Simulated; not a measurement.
MgS (wurtzite, space group No. 186) at seven volumes, r²SCAN in a plane-wave PAW code, shape and atoms relaxed at each. One row is withheld.

| V (Å³/atom) | P (GPa) | gap on the k-mesh (eV) |
|---|---|---|
| 20.641 | 6.76 | 4.60 |
| 21.322 | 4.17 | 4.46 |
| 22.002 | 1.94 | 4.31 |
| 22.683 | 0.00 | 4.15 |
| 23.363 | -1.67 | 3.99 |
| 24.043 | -3.10 | 3.86 |
| 24.724 | ? | ? |

**Question.** Fit the shown pressures and predict the withheld one.

**Answer.** P = (3/2)B₀(x^(7/2) − x^(5/2))[1 + (3/4)(B′ − 4)(x − 1)] with x = (V₀/V)^(2/3). Least squares on the six rows gives V₀ = 22.684 Å³/atom, B₀ = 59.7 GPa, B′ = 3.86. At V = 24.724, x = 0.9442 and P = -4.35 GPa. The run itself gave -4.33 GPa.

**Question.** Do the same for the gap.

**Answer.** A parabola in y = ln(V/V₀) gives E_g = 4.15 + (-5.0)y + (-2)y² eV; at y = 0.0861 that is 3.70 eV. The run gave 3.72 eV.

Space group P6_3mc (wurtzite). The cell is a constructed one: a structure type filled with these elements; the Crystallography Open Database copy checked does not list it. COD files the formula under space group No. 225, so this cell is another polymorph or a model. Its standing as an ambient phase is unchecked. The cell was relaxed with r²SCAN under the symmetry of its start; its stability against distortions is not shown here.

Potentials: the later of the program's two PAW sets.
